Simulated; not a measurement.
Data:

BaTiO$_{3}$:
```
CELL_PARAMETERS angstrom
      2.78776     1.60951     2.28030
     -2.78776     1.60951     2.28030
      0.00000    -3.21903     2.28030
ATOMIC_POSITIONS crystal
  Ba 0.99894 0.99894 0.99894
  Ti 0.50767 0.50767 0.50767
  O  0.48957 0.98535 0.48957
  O  0.48957 0.48957 0.98535
  O  0.98535 0.48957 0.48957
```

This is the LDA-relaxed structure.

**Question.** All from DFT-LDA with PAW potentials, unless another level is named. Predict the electronic dielectric constant ε∞ (DFPT).

**Answer.** 6.35 (xx = yy), 6.04 (zz).

**Question.** Predict the static dielectric constant ε0 (ions relaxed, cell fixed).

**Answer.** 107 (xx = yy), 53.1 (zz).

**Question.** Next, the largest static χ(2) component?

**Answer.** 42 pm/V.

**Question.** Give the Born charges (a third of the trace).

**Answer.** Ba +2.80, Ti +6.64, O -3.15 e.

Space group R3m. This is a known low-temperature phase of the composition, computed here at zero pressure and temperature. Symmetry was held in the LDA relaxation; phonons on a q-mesh show no instability. The run is not spin-polarised. Scalar-relativistic: spin–orbit coupling is off unless named, which matters more the heavier the elements.

Potentials: the later of the program's two PAW sets.
